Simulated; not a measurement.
The start is a database structure of P2Pd (Materials Project). A full variable-cell relaxation at zero pressure is run with r2SCAN (plane waves to 500 eV, PAW, scalar-relativistic). The first steps use a coarse 6×6×5 k-mesh.

Initial structure:
```
CELL_PARAMETERS angstrom
      3.44501    -2.92873     0.00000
      3.44501     2.92873     0.00000
     -3.09077     0.00000     5.00352
ATOMIC_POSITIONS crystal
  P  0.06130 0.31040 0.33399
  P  0.93870 0.68960 0.66601
  P  0.68960 0.93870 0.16601
  P  0.31040 0.06130 0.83399
  Pd 0.50000 0.00000 0.50000
  Pd 0.00000 0.50000 0.00000
```

Question: How much energy is released per atom?

Answer: Under 0.01 eV/atom.

Question: Is the relaxed structure metallic? Give its gap.

Answer: 0.67 eV, indirect (valence top at 36 % of the way from Γ to C, conduction bottom at k = (0.25, 0.25, 0.4286)) (no spin-orbit coupling).

Question: Give the final cell and atomic positions.

Answer: 
Space group C2/c (No. 15); a = 6.8936 Å, b = 5.8649 Å, c = 5.8859 Å, α = 90.00°, β = 121.69°, γ = 90.00°

```tsv
atom	site	symmetry	x	y	z
P	8f	1	0.1862	0.1241	0.3340
Pd	4c	-1	0.2500	0.2500	0.0000
```
(The calculation used a cell of 6 atoms; values per cell refer to that cell.)

The space group stays C2/c (No. 15) (the run could not lower it), with 6 atoms in the primitive cell. Final values are on a 8×8×7 k-mesh of the relaxed cell. No spin polarisation in the result.

The run could not lose the symmetry of its start; a randomly shaken copy of 6 atoms returns to this structure.

The relaxation started from an entry of Materials Project.
